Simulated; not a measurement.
Nb$_{2}$OSSe:
```xyz
5
Lattice="4.0589 0.0000 0.0000 0.0000 4.0589 0.0000 0.0000 0.0000 33.0000" Properties=species:S:1:pos:R:3 pbc="T T F"
O      0.0000     0.0000    15.8453
Nb     2.0294     0.0000    16.4135
Nb     0.0000     2.0294    16.4135
Se     2.0294     2.0294    18.2094
S      2.0294     2.0294    14.7906
```
Free-standing layer in the xy plane with vacuum along z and no interaction between images.

Relaxed with PBE. Special points in fractions of this cell's reciprocal vectors: M (0.500, 0.500, 0.000); Γ (0.000, 0.000, 0.000); X (0.000, 0.500, 0.000).

Question: List the band energies nearest the Fermi level at these points for plane-wave PAW PBE.

Answer: In eV from the Fermi level; about four levels below and three above (degenerate sets whole), none deeper than 8.9 eV; points with the same levels are listed once.

```tsv
k	below	above
M	-3.18 -3.18 -1.38 -1.38 -0.58	1.38 1.87 3.18 3.18
Γ	-2.29 -2.29 -2.12 -0.33	0.38 1.67 1.67
X	-2.91 -2.90 -0.74 -0.04	0.02 0.48 1.03
```

Space group P4mm (V2Se2O-type). The layer was typed in or built on a layer type; whether it exists free-standing was not checked. The PBE relaxation kept the symmetry of its start; its stability against distortions is not shown here. The workflow began spin-polarised and lost its moments. Scalar-relativistic: spin–orbit coupling is off unless named, which matters more the heavier the elements.

Potentials: the later of the program's two PAW sets.
